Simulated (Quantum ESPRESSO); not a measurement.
Quadrupole interaction in BaSrO₂

```
CELL_PARAMETERS angstrom
      1.91058     1.10307     6.25699
     -1.91058     1.10307     6.25699
      0.00000    -2.20615     6.25699
ATOMIC_POSITIONS crystal
  Ba 0.00000 0.00000 0.00000
  Sr 0.50000 0.50000 0.50000
  O  0.75550 0.75550 0.75550
  O  0.24450 0.24450 0.24450
```
Geometry: a computed entry of the Materials Project; it was not checked against measured cells. It is BaSrO2 in R-3m; whether this form has been observed was not checked. Stability against distortions was not tested.

Computed: field gradients by the PAW reconstruction of the field gradient on a scalar-relativistic PBE ground state (a modified build of Quantum ESPRESSO, JTH datasets), 22.5 Ha, k-mesh 7×7×7 through Γ.

```csv
site,site symmetry,Vzz (10²¹ V/m²),η_Q,∣C_Q∣ (MHz)
Ba (atom 1),-3m,-6.22,0.00,36.9 (¹³⁷Ba)
Sr (atom 2),-3m,2.63,0.00,19.4 (⁸⁷Sr)
"O (atoms 3, 4)",3m,under 0.2,–,under 0.12 (¹⁷O)
```

Quadrupole moments taken as inputs (sizes, barn, from the tables of PySCF and pymatgen): ¹³⁷Ba 0.245, ⁸⁷Sr 0.305, ¹⁷O 0.0256.

Convention: |Vzz| is the largest principal value, η_Q = (Vxx − Vyy)/Vzz, |C_Q| = |eQVzz/h|. Cores are frozen. Ba, Sr had no test against all-electron runs. Spin–orbit coupling is left out, a limit on Ba.
